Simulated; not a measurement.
Input:

SrTe:
```
SrTe
1.0
    0.00000     3.26288     3.26288
    3.26288     0.00000     3.26288
    3.26288     3.26288     0.00000
Sr Te
1 1
Direct
  0.00000   0.00000   0.00000
  0.50000   0.50000   0.50000
```

This is the LDA-relaxed structure.

Question: All from DFT-LDA with PAW potentials, unless another level is named. Estimate the hole effective mass, band 2 of 3 at the edge.

Answer: 0.81 along [100], 0.46 along [110], 0.54 along [111] (mₑ).

Question: Predict the formation energy from the elements (no fitted shifts).

Answer: -1.78 eV/atom.

Question: Give the conduction-band minimum.

Answer: at X (3 equivalent valleys).

Question: What about the weight of the conduction-edge state by species (Voronoi cells)?

Answer: Sr 62 %, Te 38 %.

Space group Fm-3m (rock salt). The cell was relaxed with LDA under the symmetry of its start. The references are the lowest solids computed at this level, not always the standard phases. Spin–orbit coupling is left out wherever it is not named.

Potentials: the later of the program's two PAW sets.

Edges and masses are those of Kohn–Sham bands, whose gap is no quasiparticle gap.
